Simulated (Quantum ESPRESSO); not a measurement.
```
GeS2
1.0
    3.46021     0.00000     0.00000
    0.00000     3.46021     0.00000
    0.00000     0.00000    15.80000
S Ge
2 1
Direct
  0.00000   0.50000   0.91015
  0.50000   0.00000   0.08985
  0.00000   0.00000   0.00000
```

The layer was cut from Materials Project entry mp-1071032 and relaxed with PBEsol in a cell 15.8 Å high, with the Coulomb interaction truncated along z.

Task: What does norm-conserving PBEsol (Quantum ESPRESSO, 78 Ry, scalar-relativistic) give for the electronic structure near the Fermi level?

Result: The PBEsol gap is indirect, 1.42 eV, from X to Γ; the smallest direct gap is 1.64 eV. The valence-band maximum lies 5.58 eV below the vacuum level. Spin-orbit splittings are left out.

This is a model layer cut from the bulk structure; whether it is stable on its own was not checked.
